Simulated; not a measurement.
AlBRu:
```cif
data_Al2B2Ru2
_chemical_formula_sum 'Al2 B2 Ru2'
_space_group_name_H-M_alt 'P 1'
_space_group_IT_number 1
_cell_length_a 6.92338
_cell_length_b 6.92338
_cell_length_c 3.05658
_cell_angle_alpha 90.000
_cell_angle_beta 90.000
_cell_angle_gamma 152.976
loop_
_space_group_symop_operation_xyz
  'x, y, z'
loop_
_atom_site_label
_atom_site_type_symbol
_atom_site_fract_x
_atom_site_fract_y
_atom_site_fract_z
_atom_site_occupancy
Al1 Al 0.69732 0.30268 0.25000 1
Al2 Al 0.30268 0.69732 0.75000 1
B1 B 0.47001 0.52999 0.75000 1
B2 B 0.52999 0.47001 0.25000 1
Ru1 Ru 0.09412 0.90588 0.75000 1
Ru2 Ru 0.90588 0.09412 0.25000 1
```

Relaxed with r²SCAN.

Task: Which orbitals make up the states near the Fermi level in r²SCAN in a plane-wave PAW code?

Result: Within 0.5 eV of the Fermi level: Ru 4d 74 %, B 2p 11 %, Al 3p 9 %. Projections are on Löwdin-orthogonalised atomic valence shells; empty p or d shells of many metals are not among them.

Task: Tabulate the density of states.

Result: States/eV per cell of 6 atoms, in 0.25 eV bins, energy from the Fermi level.

```csv
E (eV),total,Ru 4d,B 2p,Al 3p
-7.85,1.71,0.40,0.50,0.38
-7.60,1.40,0.35,0.43,0.30
-7.35,1.39,0.35,0.43,0.28
-7.10,1.75,0.48,0.59,0.30
-6.85,2.29,0.71,0.93,0.27
-6.60,2.15,0.69,0.97,0.18
-6.35,2.05,0.62,0.96,0.21
-6.10,2.83,1.06,1.00,0.47
-5.85,3.14,1.31,1.03,0.54
-5.60,3.32,1.41,1.16,0.52
-5.35,3.02,1.43,0.91,0.50
-5.10,3.66,1.84,1.01,0.61
-4.85,3.92,2.14,0.90,0.70
-4.60,4.66,2.77,0.90,0.82
-4.35,3.62,2.58,0.36,0.55
-4.10,2.50,1.73,0.30,0.40
-3.85,2.18,1.47,0.23,0.40
-3.60,2.18,1.56,0.16,0.34
-3.35,3.77,2.72,0.24,0.60
-3.10,5.57,3.96,0.30,0.95
-2.85,3.31,2.49,0.17,0.50
-2.60,6.06,4.48,0.25,0.97
-2.35,5.48,3.64,0.32,1.05
-2.10,1.77,1.46,0.09,0.15
-1.85,1.35,1.23,0.04,0.06
-1.60,0.96,0.84,0.04,0.06
-1.35,1.10,0.89,0.07,0.11
-1.10,1.73,1.41,0.13,0.14
-0.85,2.85,2.25,0.30,0.21
-0.60,2.77,2.09,0.31,0.27
-0.35,4.16,3.27,0.35,0.36
-0.10,3.44,2.60,0.34,0.32
0.15,2.64,1.90,0.35,0.25
0.40,2.27,1.48,0.37,0.23
0.65,2.49,1.55,0.43,0.26
0.90,2.02,1.17,0.39,0.25
1.15,2.22,1.23,0.47,0.29
1.40,2.30,1.18,0.56,0.27
1.65,1.41,0.67,0.25,0.25
1.90,2.03,0.79,0.33,0.42
2.15,2.97,1.05,0.60,0.55
2.40,2.93,0.94,0.57,0.54
2.65,2.84,0.78,0.51,0.51
2.90,2.41,0.66,0.49,0.39
3.15,2.16,0.53,0.43,0.32
3.40,2.46,0.56,0.49,0.35
3.65,2.81,0.72,0.63,0.40
3.90,2.08,0.47,0.42,0.43
4.15,1.65,0.25,0.30,0.40
4.40,1.57,0.21,0.30,0.41
4.65,1.72,0.22,0.35,0.42
```

Space group Cmcm. The start of the workflow was typed in or built on a structure type; neither database checked (COD, Materials Project) lists it. Whether it is the stable phase at ambient conditions was not checked. The r²SCAN relaxation kept the symmetry of its start; its stability against distortions is not shown here. No spin polarisation was allowed. Spin–orbit coupling is left out wherever it is not named.

Potentials: the earlier of the program's two PAW sets. The files were generated under PBE; for other functionals the program regenerates the frozen cores, and for LDA and PBEsol the local potential too.
